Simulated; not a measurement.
NbP (I4_1md) was relaxed and computed twice (plane waves, PAW), once with PBE and once with PBEsol.

```tsv
	run 1	run 2
cell	a = b = 3.347 Å, c = 11.427 Å, α = β = γ = 90.00°	a = b = 3.3204 Å, c = 11.2884 Å, α = β = γ = 90.00°
ΔH_f (eV/atom)	-1.04	-1.11
B₀ by P(V) fit (GPa)	186	200
```

**Question.** Which run used which functional?

**Answer.** Run 1 is PBE, run 2 is PBEsol.

All cells were relaxed under the symmetry of their starts (and spin orders); stability against distortions was not tested throughout. Rows with no word on spin ran without spin polarisation. Scalar-relativistic: spin–orbit coupling is off unless named, which matters more the heavier the elements.

Potentials: the earlier of the program's two PAW sets. The files were generated under PBE; for other functionals the program regenerates the frozen cores, and for LDA and PBEsol the local potential too.

The program is a plane-wave DFT code.

Formation energies count from the lowest solids of the elements computed at the same level, not from gases.
